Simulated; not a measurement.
Ag (simple cubic, Pm-3m) at seven volumes, DFT-PBEsol with PAW potentials, scaled uniformly. One row is withheld.

```tsv
V (Å³/atom)	P (GPa)
17.614	10.87
18.194	6.52
18.775	?
19.356	0.00
19.936	-2.41
20.517	-4.37
21.098	-5.96
```

Task: Fit the shown pressures and predict the withheld one.

Result: P = (3/2)B₀(x^(7/2) − x^(5/2))[1 + (3/4)(B′ − 4)(x − 1)] with x = (V₀/V)^(2/3). Least squares on the six rows gives V₀ = 19.355 Å³/atom, B₀ = 88.4 GPa, B′ = 5.66. At V = 18.775, x = 1.0205 and P = 2.93 GPa. The run itself gave 2.94 GPa.

The cell is a constructed one: a structure type filled with these elements; neither database checked (COD, Materials Project) lists it. It is not the phase usual at ambient conditions (space group No. 225). Symmetry was held in the PBEsol relaxation. At this level the phase is mechanically unstable. The run is not spin-polarised.

Potentials: the earlier of the program's two PAW sets. The files were generated under PBE; for other functionals the program regenerates the frozen cores, and for LDA and PBEsol the local potential too.
